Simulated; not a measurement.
# Profile along the Cu–Cu line in Cu3Sn (space group P6_3/mmc)

Cu$_{3}$Sn (space group P6_3/mmc)

```
CELL_PARAMETERS angstrom
      5.50961     0.00000     0.00000
     -2.75481     4.77147     0.00000
      0.00000     0.00000     4.27504
ATOMIC_POSITIONS crystal
  Cu 0.15541 0.84459 0.75000
  Cu 0.84459 0.15541 0.25000
  Cu 0.31081 0.15541 0.25000
  Cu 0.68919 0.84459 0.75000
  Cu 0.15541 0.31081 0.75000
  Cu 0.84459 0.68919 0.25000
  Sn 0.33333 0.66667 0.25000
  Sn 0.66667 0.33333 0.75000
```

Fields along a shortest Cu–Cu line of a (-1 1 0 0) plane (2.57 Å), from Cu to Cu, interpolated on the slice's grid (step about 0.2 Å). Calculation: r2SCAN (plane waves to 500 eV, PAW, scalar-relativistic). k mesh 10×10×11. Near the nuclei the fields are pseudised (PAW); where an atom keeps semicore shells as valence, they peak there. Cu3Sn is run without spin polarisation. Cu3Sn was relaxed with its symmetry unable to fall. This structure of Cu3Sn comes from the Materials Project and wasn't matched to a measured cell, so whether it has been observed is unchecked.

```tsv
distance from Cu (Å)	valence electron density (e/Å³)	electron localisation function
0.00	70.47	x
0.26	37.10	x
0.51	7.48	0.35
0.77	1.25	0.19
1.03	0.35	0.17
1.28	0.26	0.21
1.54	0.35	0.17
1.80	1.25	0.19
2.06	7.49	0.35
2.31	37.11	x
2.57	70.37	x
```

x: too close to a nucleus for the ELF to mean much.

Density on the Cu–Cu line (2.57 Å) at its midpoint: 0.26 e/Å³. ELF at that point: 0.2.
